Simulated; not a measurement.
NaAgBr2, ordered on the rocksalt lattice (R-3m) with 4 atoms a cell, relaxed with r2SCAN, was run in a plane-wave code under altered settings. All numbers are computed, without spin polarisation but where a row says otherwise.

```yaml
crystal:
  lattice:
    - [2.08836, 1.20572, 6.68969]
    - [-2.08836, 1.20572, 6.68969]
    - [0.00000, -2.41143, 6.68969]
  atoms:
    - { symbol: Na, position: [0.00000, 0.00000, 0.00000] }
    - { symbol: Ag, position: [0.50000, 0.50000, 0.50000] }
    - { symbol: Br, position: [0.24752, 0.24752, 0.24752] }
    - { symbol: Br, position: [0.75248, 0.75248, 0.75248] }
```

The base run's other keys:
```yaml
kpoints:
  mp_grid: { grid: [6, 6, 6] }
hamiltonian:
  xc: pbe
scf:
  occupations: { method: fixed }
  n_extra_bands: 5
```

It takes 6 iterations with 1961 plane waves at 420 eV and 32 k points, and leaves a mean stress of +1.09 GPa. The gap over this mesh is 2.158 eV. It ran on 4 threads of Arm Neoverse N1, with other jobs on the host.

Outcomes, with energy and stress as changes against the base:
```tsv
setting	outcome	ΔF (meV/atom)	Δ mean stress (GPa)	gap on the mesh (eV)	iterations	wall time
scf.occupations: methfessel_paxton 0.5	converged, warned	0.0	0.00	2.158	6	2.2 s
scf.occupations: gaussian 0.05	converged	0.0	0.00	2.158	6	2.3 s
basis.xc_grid: 3	converged	0.0	0.00	2.158	6	2.3 s
hamiltonian.pseudopotentials: nc (cutoff then 1197 eV)	converged	–	+0.01	2.159	8	9.8 s
accuracy: low	converged	0.0	0.00	2.158	6	2.2 s
scf.occupations: fermi_dirac 0.001	converged	0.0	0.00	2.158	6	2.2 s
basis.ecutwfc: 600	converged	-1.2	0.00	2.159	6	3.2 s
scf.mixing.ndim: 1	converged	0.0	0.00	2.158	15	3.1 s
scf.occupations: cold 0.05	converged	0.0	0.00	2.158	6	2.2 s
scf.occupations: methfessel_paxton 0.001	converged	0.0	0.00	2.158	6	2.2 s
hamiltonian.dispersion: d3bj	converged	-289	-1.91	2.158	6	2.2 s
scf.mixing.beta: 0.05	converged	0.0	0.00	2.158	12	3 s
scf.occupations: fermi_dirac 0.5	converged	-13.3	+0.20	2.175	6	2.2 s
```
A dash marks a value that wasn't obtained or can't be compared. Stress is positive in compression. The base took 3.1 s.

- scf.occupations: methfessel_paxton 0.5. Energy, stress and gap stay within 1 meV an atom, 0.1 GPa and 0.005 eV of the base. The term −TS is +0.2 meV an atom, of a sign that arises since this scheme's broadening is partly negative. Warned: smearing energy in gap.
- basis.ecutwfc: 600. 3357 plane waves in place of 1961. The free energy moves by -1.2 meV an atom, the mean stress by 0.00 GPa and the gap on the mesh by +0.001 eV (to 2.159). The base cutoff was converged to that degree.
- hamiltonian.dispersion: d3bj. The free energy moves by -289 meV an atom, the mean stress by -1.91 GPa and the gap on the mesh by 0.000 eV (to 2.158). A pairwise correction adds to energy, forces and stress and leaves the bands alone.
- scf.occupations: fermi_dirac 0.5. The free energy moves by -13.3 meV an atom, the mean stress by +0.20 GPa and the gap on the mesh by +0.017 eV (to 2.175). The term −TS is -65 meV an atom. A width of 0.5 eV moves electrons across a gap of 2.16 eV: this is no longer the ground state.

Within 1 meV an atom, 0.1 GPa and 0.005 eV of the base stay: scf.occupations: methfessel_paxton 0.5; scf.occupations: gaussian 0.05; basis.xc_grid: 3; accuracy: low; scf.occupations: fermi_dirac 0.001; scf.mixing.ndim: 1; scf.occupations: cold 0.05; scf.occupations: methfessel_paxton 0.001; scf.mixing.beta: 0.05.

Spin-orbit coupling is left out.
